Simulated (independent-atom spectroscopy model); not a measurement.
Angle-resolved photoemission from 9.8 nm CdTe on SiC

Model calculation of the angle-resolved photoelectron peak ratio of a uniform film on a substrate, with effective attenuation lengths from TPP-2M inelastic mean free paths (nominal band gaps) corrected for elastic scattering by the single-scattering albedo, Dirac-Hartree-Slater cross sections, magic-angle geometry in the dipole approximation. Angles are from the surface normal. Film CdTe (5.69 g/cm³) on SiC (3.21 g/cm³), photon energy 9251.7 eV, peaks Te 2p3/2 (film) and Si 1s (substrate).

Attenuation lengths: 6.56 nm for the film peak in the film, 9.46 nm for the substrate peak in the film and 11.2 nm in the substrate.

The ratio is R = R∞·[1 − exp(−d/(L_f cos θ))]/exp(−d/(L_s cos θ)), with L_f and L_s the first two lengths and R∞ = 1.361 the ratio of the bulk signals, which holds the third.

```tsv
emission angle (°)	film/substrate ratio
0	2.97
10	3.04
20	3.26
30	3.70
40	4.51
45	5.18
50	6.15
55	7.67
```
